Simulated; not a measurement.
Input:

Input:
```yaml
crystal:
  lattice:
    - [2.5267909681, 0.0, 0.0]
    - [0.0, 4.6851821383, 0.0]
    - [0.0, 0.0, 26.0]
  periodic: [true, true, false]
  atoms:
    - { symbol: Au, position: [0.0, 0.0, 0.5] }
    - { symbol: Ir, position: [0.5, 0.5, 0.5] }
kpoints:
  mp_grid: { grid: [24, 14, 1] }
hamiltonian:
  xc: r2scan
  dispersion: d4
  pseudopotentials: { kind: paw }
scf:
  occupations: { method: gaussian, width: 0.1 }
relax:
  f_tol: 0.002
  max_steps: 80
  cell: { stress_2d_tol: 0.01 }
output:
  eigenvalues: true
```

Output (shortened):

```
Pseudopotential: Au, paw, valence charge 19
Pseudopotential: Ir, paw, valence charge 17
Functional definition: r2SCAN
Crystal: 2 atoms, lattice volume = 307.800 Å³
Basis set: ecut = 500 eV, 7891 PW (Γ), exchange–correlation on 80×144×768 points (64 copies of the dense FFT grid, shifted against one another)
Bands: 22, of which v1, the nominal top of the filled ones, is band 18 counted from 1 (17 counted from 0)
Symmetry: 8 space group operations
Space group: Pmmm (ITA 47), of the structure as read, at distance tolerance 6.8e-5 Å
k-points: 104 of 336
SCF iter   1: F=—  HF=-25109.609665 eV  |F-HF|=—  |Δ(HF+E_count)|=         —  Δρ=7.09e-3  dr2=9.80e-2  dr2_τ=5.62e-2  ethr=1.77e-3  ⟨swp⟩=14.5  Hψ=19226  notcnv=0
preconditioner: auto → LDOS
SCF iter   2: F=—  HF=-25109.627407 eV  |F-HF|=—  |Δ(HF+E_count)|=   1.77e-2  Δρ=4.06e-3  dr2=3.19e-2  dr2_τ=6.78e-3  ethr=2.72e-4  ⟨swp⟩=4.3  Hψ=7211  notcnv=0  defer=15
SCF iter   3: F=—  HF=-25109.621827 eV  |F-HF|=—  |Δ(HF+E_count)|=   5.58e-3  Δρ=8.66e-4  dr2=2.96e-3  dr2_τ=1.72e-4  ethr=8.85e-5  ⟨swp⟩=3.7  Hψ=5605  notcnv=0  defer=15
SCF iter   4: F=—  HF=-25109.621858 eV  |F-HF|=—  |Δ(HF+E_count)|=   3.11e-5  Δρ=2.72e-4  dr2=2.73e-4  dr2_τ=4.34e-5  ethr=8.23e-6  ⟨swp⟩=3.3  Hψ=4634  notcnv=0  defer=15
SCF iter   5: F=—  HF=-25109.621879 eV  |F-HF|=—  |Δ(HF+E_count)|=   2.06e-5  Δρ=1.47e-4  dr2=3.48e-5  dr2_τ=4.76e-6  ethr=7.59e-7  ⟨swp⟩=3.8  Hψ=5259  notcnv=0  defer=15
SCF iter   6: F=—  HF=-25109.621936 eV  |F-HF|=—  |Δ(HF+E_count)|=   5.70e-5  Δρ=3.48e-5  dr2=3.41e-6  dr2_τ=6.63e-7  ethr=9.68e-8  ⟨swp⟩=3.5  Hψ=4812  notcnv=0  defer=15
SCF iter   7: F=—  HF=-25109.621937 eV  |F-HF|=—  |Δ(HF+E_count)|=   7.66e-7  Δρ=1.55e-5  dr2=6.98e-7  dr2_τ=3.00e-8  ethr=9.47e-9  ⟨swp⟩=3.6  Hψ=5108  notcnv=0  defer=15
SCF iter   8: F=—  HF=-25109.621937 eV  |F-HF|=—  |Δ(HF+E_count)|=   3.65e-7  Δρ=5.73e-6  dr2=1.25e-7  dr2_τ=8.52e-9  ethr=1.94e-9  ⟨swp⟩=3.2  Hψ=4238  notcnv=0  defer=15
SCF iter   9: F=-25109.621937 eV  HF=-25109.621937 eV  |F-HF|=6.33e-9  |Δ(HF+E_count)|=   9.88e-8  Δρ=1.07e-6  dr2=6.47e-9  dr2_τ=3.15e-10  ethr=2.78e-10  ⟨swp⟩=16.5  Hψ=14729  notcnv=0
SCF 1 converged in 9 iterations: F = -25109.621937 eV  dr2 = 6.47e-9
relax step   1: F+E_penalty+E_count = -25109.62193706 eV  Δ(F+E_penalty+E_count) = +0.000e0 eV  max|allowed force component| = 0.0 eV/Å  Δτ_max = 0.0000 Å  P = -0.004 N/m  Ω = 307.800 Å³  fix = [c, alpha, beta]  reactions: c +0.000 N/m  (9 SCF iters, dr2 …
Crystal: 2 atoms, lattice volume = 307.800 Å³
iter 1 solved again at ethr=1.21e-6 eV; its pass at ethr=3.10e-3 eV (dr2=4.35e-4 eV) is discarded
SCF iter   1: F=—  HF=-25109.621888 eV  |F-HF|=—  |Δ(HF+E_count)|=         —  Δρ=2.66e-6  dr2=1.29e-8  dr2_τ=7.10e-9  ethr=1.21e-6  ⟨swp⟩=5.6  Hψ=28471  notcnv=0
preconditioner: auto → LDOS
SCF iter   2: F=—  HF=-25109.621937 eV  |F-HF|=—  |Δ(HF+E_count)|=   4.89e-5  Δρ=2.57e-6  dr2=6.31e-9  dr2_τ=7.38e-9  ethr=3.58e-11  ⟨swp⟩=7.8  Hψ=11375  notcnv=0
SCF iter   3: F=—  HF=-25109.621937 eV  |F-HF|=—  |Δ(HF+E_count)|=   3.36e-9  Δρ=1.08e-6  dr2=9.32e-10  dr2_τ=8.95e-10  ethr=1.75e-11  ⟨swp⟩=2.6  Hψ=3684  notcnv=0
SCF iter   4: F=—  HF=-25109.621937 eV  |F-HF|=—  |Δ(HF+E_count)|=   4.55e-9  Δρ=3.39e-7  dr2=3.94e-10  dr2_τ=3.91e-11  ethr=2.59e-12  ⟨swp⟩=3.3  Hψ=5223  notcnv=0
SCF iter   5: F=—  HF=-25109.621937 eV  |F-HF|=—  |Δ(HF+E_count)|=  9.24e-10  Δρ=3.57e-7  dr2=1.06e-10  dr2_τ=1.22e-10  ethr=1.10e-12  ⟨swp⟩=3.2  Hψ=4564  notcnv=0
SCF iter   6: F=—  HF=-25109.621937 eV  |F-HF|=—  |Δ(HF+E_count)|=  6.91e-11  Δρ=1.30e-7  dr2=1.49e-11  dr2_τ=1.02e-11  ethr=2.94e-13 (applied; sched 1.00e-12)  ⟨swp⟩=2.2  Hψ=3582  notcnv=0
SCF iter   7: F=—  HF=-25109.621937 eV  |F-HF|=—  |Δ(HF+E_count)|=  3.75e-10  Δρ=4.03e-8  dr2=1.21e-12  dr2_τ=1.21e-12  ethr=4.13e-14 (applied; sched 1.00e-12)  ⟨swp⟩=3.2  Hψ=5175  notcnv=0
SCF iter   8: F=-25109.621937 eV  HF=-25109.621937 eV  |F-HF|=3.64e-11  |Δ(HF+E_count)|=  1.82e-11  Δρ=1.02e-8  dr2=8.30e-14  dr2_τ=8.37e-14  ethr=1.00e-12  ⟨swp⟩=13.9  Hψ=16462  notcnv=0
SCF 2 converged in 8 iterations: F = -25109.621937 eV  dr2 = 8.30e-14
relax step   2: F+E_penalty+E_count = -25109.62193706 eV  Δ(F+E_penalty+E_count) = -3.871e-9 eV  max|allowed force component| = 0.0 eV/Å  Δτ_max = 0.0000 Å  P = -0.004 N/m  Ω = 307.800 Å³  fix = [c, alpha, beta]  reactions: c +0.000 N/m  stress off target by …
basis re-selected at this cell: Δ(F+E_penalty+E_count) = -3.871e-9 eV, ΔP = +0.000 N/m vs the last step
the relaxation is at rest under the 8 symmetry operations that the run kept from its start: a minimum is not shown …
SCF converged after 8 iterations
Free energy (F): -25109.621937 eV
Harris-Foulkes:  -25109.621937 eV  (|F-HF|=3.64e-11)
Internal energy: -25109.605202 eV  (E = F + TS)
E sigma→0 (E₀):  -25109.613569 eV
Entropy (-TS):   -0.016735 eV (-8.368 meV/atom)
Fermi energy:    -6.124213 eV
--- Per-component energies (eV) ---
  E_band       = -1333.164635
  E_kinetic    = 1225.824878
  E_local      = -61900.241241  (includes V_loc(G=0)·N_el)
  E_nonlocal   = 149.906348
  E_hartree    = 30200.489227
  E_xc         = -470.956334
  E_vxc        = -637.593495  (∫ρ·V_xc dr)
  E_paw        = -18980.270933  (= ΣΔE_a)
  E_vpaw       = -614.378328  (= ΣTr[D̂ρ^β])
  E_aug_tail   = 0.000709  (compensation charges beyond the density's cutoff)
  E_vtau       = 42.338034  (kinetic-family band-sum trace: ∫τ·v_τ [+ j·A + Jᵃ·Aᵃ] dr)
  E_ewald      = 24666.301137
  E_disp       = -0.165776  (pairwise vdW)
  E_core_change = -0.493217  (= ΣΔE_core)
  E_smearing   = -0.016735  (= −TS)
  E_closure    =  0.000000  (closes the sum)
  Σ components = -25109.621937   (vs F -25109.621937, Δ=0.00e0)
  [band-id]    e_kinetic+e_local+e_nonlocal+2·e_hartree+e_vxc+e_vpaw+e_augmentation_tail+e_vtau = -1333.164640   (vs E_band -1333.164635, Δ=-5.36e-6)
--- Forces (eV/Å), atoms counted from 1 ---
  atom   1  Au     0.00000000     0.00000000     0.00000000
  atom   2  Ir     0.00000000     0.00000000     0.00000000
  max |Σ_I F_I| component: 0.0 eV/Å
--- 2D stress c σ (N/m, compression-positive) ---
       -0.003552       0.000000       0.000000
        0.000000      -0.004978       0.000000
        0.000000       0.000000       0.000000
  P = ½ c Tr σ = -0.0043 N/m
--- Band table (eV; the first three rows and the last of 104) ---
  k-point 0: bands = ["-113.4358", "-99.5785", "-64.4751", "-64.2023", "-63.9027", "-55.8572", "-55.8240", "-55.3840", "-14.5536", "-13.4773", "-10.8189", "-10.3045", "-9.4948", "-9.3685", "-7.9520", "-7.0239", "-6.1532", "-4.9373", "-4.6757", "-4.4926", "-3.8508", "-0.0679"]
  k-point 1: bands = ["-113.4358", "-99.5785", "-64.4747", "-64.2023", "-63.9027", "-55.8581", "-55.8241", "-55.3840", "-14.5023", "-13.4568", "-10.7949", "-10.3256", "-9.4847", "-9.3400", "-7.9507", "-7.0399", "-6.3200", "-4.9395", "-4.5483", "-4.4995", "-4.2202", "-0.0344"]
  k-point 2: bands = ["-113.4358", "-99.5785", "-64.4736", "-64.2023", "-63.9027", "-55.8606", "-55.8242", "-55.3840", "-14.3548", "-13.3935", "-10.7247", "-10.3851", "-9.4558", "-9.2572", "-7.9469", "-7.0856", "-6.6840", "-5.0783", "-4.9459", "-4.7065", "-4.1043", "0.0663"]
  k-point 103: bands = ["-113.4042", "-99.5115", "-64.7444", "-64.4158", "-63.8503", "-56.7252", "-55.7669", "-55.2878", "-13.3227", "-12.9112", "-11.3414", "-10.4544", "-8.4396", "-7.9447", "-6.2488", "-6.0313", "-5.6409", "-4.0101", "-3.3041", "-2.9207", "1.6782", "2.8583"]
--- Relaxed structure (1 steps of the walk, 1 accepted, 1 SCFs on fresh bases) ---
  F+E_penalty+E_count = -25109.62193706 eV   max|allowed force component| = 0.0 eV/Å   (the final SCF, on the basis selected at the relaxed cell)
  cell:  # Å, volume = 307.8004 Å³
    - [2.5267909681, 0.0, 0.0]
    - [0.0, 4.6851821383, 0.0]
    - [0.0, 0.0, 26.0]
  atoms:
    - { symbol: Au, position: [0.0, 0.0, 0.5] }
    - { symbol: Ir, position: [0.5, 0.5000000000000001, 0.5] }
```

Cost: around 2.9 core-minutes (rough) on shared cores.

The layer was typed in or built on a layer type; whether it exists free-standing was not checked. It is flat by the symmetry kept. The cell was relaxed with r²SCAN+D4 under the symmetry of its start; whether a distortion lowers the energy is not shown. The run is not spin-polarised. The pairwise dispersion correction was not fitted to metals. Scalar-relativistic: spin–orbit coupling is off unless named, which matters more the heavier the elements.

Potentials: the later of the program's two PAW sets.

The program is a plane-wave DFT code.
